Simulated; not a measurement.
Q: Each is relaxed and computed with DFT-PBEsol with PAW potentials. Which is the only metal?
A. AlBN2, chalcopyrite
B. SiBCN, P3m1 (B on 1b, Si on 1c, C on 1b, N on 1c)
C. SnC, zinc blende
D. AlV2C, P6_3/mmc (Al on 2c, V on 4f, C on 2a)

A: D, AlV2C, P6_3/mmc (Al on 2c, V on 4f, C on 2a). AlV2C: metal; SnC: gap 0.77 eV (direct); AlBN2: gap 2.69 eV (direct); SiBCN: gap 2.40 eV (indirect). Typed or built starts, not in the databases checked: SnC, zinc blende; AlBN2, chalcopyrite; SiBCN, P3m1 (B on 1b, Si on 1c, C on 1b, N on 1c). All cells were relaxed under the symmetry of their starts (and spin orders); stability against distortions was not tested throughout. Rows with no word on spin ran without spin polarisation. Scalar-relativistic: spin–orbit coupling is off unless named, which matters more the heavier the elements.

Potentials: the earlier of the program's two PAW sets. The files were generated under PBE; for other functionals the program regenerates the frozen cores, and for LDA and PBEsol the local potential too.
